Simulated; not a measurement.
ZnGeN₂:
```
ZnGeN2
1.0
    5.44656     0.00000     0.00000
    0.00000     6.42500     0.00000
    0.00000     0.00000     5.18772
Zn Ge N
4 4 8
Cartesian
  3.17882   5.62462   5.18463
  2.26774   0.80038   2.59077
  4.99102   2.41212   2.59077
  0.45554   4.01288   5.18463
  0.41752   0.80583   0.00131
  5.02904   5.61917   2.59517
  2.30576   4.01833   2.59517
  3.14080   2.40667   0.00131
  3.25626   5.52337   2.03566
  2.19030   0.90163   4.62952
  4.91358   2.31087   4.62952
  0.53298   4.11413   2.03566
  3.08311   2.50547   1.86209
  2.36344   3.91953   4.45595
  5.08672   5.71797   4.45595
  0.35983   0.70703   1.86209
```

Relaxed with r²SCAN. Special points in fractions of this cell's reciprocal vectors: Γ (0.000, 0.000, 0.000); X (0.500, 0.000, 0.000); S (0.500, 0.500, 0.000); Y (0.000, 0.500, 0.000); Z (0.000, 0.000, 0.500); U (0.500, 0.000, 0.500); R (0.500, 0.500, 0.500); T (0.000, 0.500, 0.500).

### Question
List the band energies nearest the valence-band maximum at these points for r²SCAN (plane waves, PAW).

### Answer
In eV from the valence-band maximum; about four levels below and three above (degenerate sets whole), none deeper than 8.9 eV; points with the same levels are listed once.

| k | below | above |
|---|---|---|
| Γ | -0.54 -0.09 -0.06 0.00 | 2.29 4.82 5.57 |
| X | -0.56 -0.56 -0.29 -0.29 | 4.64 4.64 5.35 5.35 |
| S | -0.76 -0.76 -0.73 -0.73 | 5.36 5.36 5.76 5.76 |
| Y | -0.64 -0.64 -0.42 -0.42 | 4.38 4.38 5.69 5.69 |
| Z | -0.45 -0.45 -0.38 -0.38 | 4.54 4.54 4.86 4.86 |
| U | -0.77 -0.77 -0.77 -0.77 | 4.84 4.84 4.84 4.84 |
| R | -0.98 -0.98 -0.82 -0.82 | 5.41 5.41 5.70 5.70 |
| T | -0.95 -0.95 -0.52 -0.52 | 5.42 5.42 5.84 5.84 |

Space group Pna2_1. The cell was relaxed with r²SCAN under the symmetry of its start. Scalar-relativistic: spin–orbit coupling is off unless named, which matters more the heavier the elements.

Potentials: the earlier of the program's two PAW sets.
